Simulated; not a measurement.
Crystals of one structure type (CsCl type), relaxed and computed with DFT-r²SCAN with PAW potentials.

```csv
crystal,a (Å),ΔH_f (eV/atom),B₀ by P(V) fit (GPa)
GePt,…,…,…
MoPt,3.158,0.27,264
TePt,3.428,0.26,132
IrPt,3.111,0.42,299
```

Problem. Some entries are withheld; supply them.

Solution. 
- GePt, a (Å): 3.159
- GePt, ΔH_f (eV/atom): -0.02
- GePt, B₀ by P(V) fit (GPa): 162

Constructed cells (a structure type filled with these elements, in neither database checked): GePt, CsCl type. Typed or built starts, not in the databases checked: MoPt, CsCl type; TePt, CsCl type; IrPt, CsCl type. Unstable at this level: MoPt, CsCl type; IrPt, CsCl type. All cells were relaxed under the symmetry of their starts (and spin orders); stability against distortions was not tested throughout. Named crystals with no word on spin ran without spin polarisation. Scalar-relativistic: spin–orbit coupling is off unless named, which matters more the heavier the elements.

Potentials: the earlier of the program's two PAW sets. The files were generated under PBE; for other functionals the program regenerates the frozen cores, and for LDA and PBEsol the local potential too.

Formation energies count from the lowest solids of the elements computed at the same level, not from gases.
